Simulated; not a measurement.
Values for one crystal, relaxed and computed with DFT-PBEsol with PAW potentials; other levels are named.

Volume per atom: 10.78 Å³
Electronic character: metallic (no gap)
Formation energy from the elements (no fitted shifts): -1.36 eV/atom
Density of states at the Fermi level: 0.16 states/eV per atom (mean over ±0.08 eV)

Problem. Pick the material that matches.
(A) MoN, P6_3mc (Mo on 6c, Mo on 2a, N on 6c, N on 2b)
(B) CrPdO2, C2/m (Cr on 2b, Pd on 2c, O on 4i)
(C) Ca2CuO3, Immm (Ca on 4j, Cu on 2d, O on 4j, O on 2a)
(D) NbO2, rutile

Solution. B, CrPdO2, C2/m (Cr on 2b, Pd on 2c, O on 4i)

The workflow started from a Materials Project entry (that database holds measured and hypothetical structures alike); the Crystallography Open Database copy checked does not list it. Whether it is the stable phase at ambient conditions was not checked. The cell lies within 0.15 Å of space group R-3m, so the lower symmetry may be a remainder of the relaxation or due to the spin order. The cell was relaxed with PBEsol under the symmetry of its start, as lowered by the spin order; its stability against distortions is not shown here. The final state is antiferromagnetic, chosen from 4 collinear starts compared on coarse meshes (ties went to the first, and starts can fall back to one state), not a proven ground state. No Hubbard U is applied. The compound may be a true metal, but semilocal functionals without U, or a wrong spin order, can also close a gap. The references are the lowest solids computed at this level, not always the standard phases (solids in place of the gases). Spin–orbit coupling is left out wherever it is not named.

Potentials: the later of the program's two PAW sets.
